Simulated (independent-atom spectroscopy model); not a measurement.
Peak areas are calculated for a homogeneous solid (computed cross sections, dipole angular factors, TPP-2M paths, tabulated binding energies of the elements, no chemical shifts). The TPP-2M gap parameter is set to 0, which shortens the paths if the solid is an insulator. Listed are full shells bound by more than 14 eV, with kinetic energy above 150 eV and area above 1 % of the strongest (a doublet is listed only if both partners pass the cuts on binding and kinetic energy, and then whole if its stronger partner passes 1 %); Auger lines and the 2s levels of N, O and F are left out, and shallow levels are bands in real solids. Conditions: photon energy 1486.7 eV, 45° between source and analyser; density 9.565 g/cm³.

Question: Which composition gives this spectrum?

| binding energy (eV) | relative intensity |
| --- | --- |
| 50.9 | 4.8 |
| 55.7 | 2.5 |
| 75.1 | 19.1 |
| 77.3 | 10.0 |
| 87.1 | 2.2 |
| 122.5 | 10.2 |
| 335.2 | 32.9 |
| 340.5 | 22.6 |
| 532.3 | 22.3 |
| 559.9 | 11.0 |
| 671.6 | 7.0 |
| 932.7 | 100.0 |
| 952.3 | 50.5 |
| 1096.7 | 24.4 |

In this model the signal per atom, relative to the largest, is 0.988 for the peak at 335.2, 1.00 for the peak at 932.7.

A. Cu₃Pd
B. Cu₄Pd
C. CuPd₃
D. Cu₃Pd₂

Answer: A. Assignments: 50.9 Pd 4p3/2, 55.7 Pd 4p1/2, 75.1 Cu 3p3/2, 77.3 Cu 3p1/2, 87.1 Pd 4s, 122.5 Cu 3s, 335.2 Pd 3d5/2, 340.5 Pd 3d3/2, 532.3 Pd 3p3/2, 559.9 Pd 3p1/2, 671.6 Pd 3s, 932.7 Cu 2p3/2, 952.3 Cu 2p1/2, 1096.7 Cu 2s. Intensity over signal per atom gives Pd 32.9/0.988 ≈ 33, Cu 100.0/1.00 ≈ 100, in the ratio 1 : 3.
